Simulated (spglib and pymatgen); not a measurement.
Space group P3m1 (No. 156); a = b = 3.2498 Å, c = 22.1820 Å, α = β = 90.00°, γ = 120.00°

| atom | site | symmetry | x | y | z |
|---|---|---|---|---|---|
| Mo | 1b | 3m. | 0.3333 | 0.6667 | 0.1516 |
| Mo | 1c | 3m. | 0.6667 | 0.3333 | 0.4503 |
| Se | 1b | 3m. | 0.3333 | 0.6667 | 0.5259 |
| Se | 1b | 3m. | 0.3333 | 0.6667 | 0.3746 |
| S | 1c | 3m. | 0.6667 | 0.3333 | 0.0825 |
| S | 1c | 3m. | 0.6667 | 0.3333 | 0.2207 |

List the strongest reflections for Cu Kα radiation (λ = 1.54184 Å).

Simulated powder pattern, Cu Kα, λ = 1.54184 Å (kinematic, ideal powder, no thermal factors, no anomalous dispersion; the 30 strongest lines at most, above 1 %, up to 2θ = 90°):

```tsv
2θ (°)	d (Å)	I/Imax (%)	hkl
3.98	22.182	100	(0001)
7.97	11.091	4.8	(0002)
11.97	7.394	8.6	(0003)
15.98	5.546	1.1	(0004)
31.80	2.814	2.5	(1 0 -1 0)
32.06	2.792	1.6	(0 1 -1 1)+(1 0 -1 1)
34.09	2.630	1.2	(1 0 -1 3)+(0 1 -1 3)
35.78	2.510	1.4	(0 1 -1 4)+(1 0 -1 4)
37.86	2.377	5.5	(0 1 -1 5)+(1 0 -1 5)
40.27	2.239	2.5	(1 0 -1 6)+(0 1 -1 6)
45.95	1.975	3.3	(0 1 -1 8)+(1 0 -1 8)
49.14	1.854	1.4	(1 0 -1 9)+(0 1 -1 9)
56.65	1.625	1.6	(1 1 -2 0)
56.81	1.621	1.0	(1 1 -2 1)
```

Coordinates from mp-1023953 of the Materials Project (computed, not measured). By spglib and pymatgen, symprec 0.01 Å.
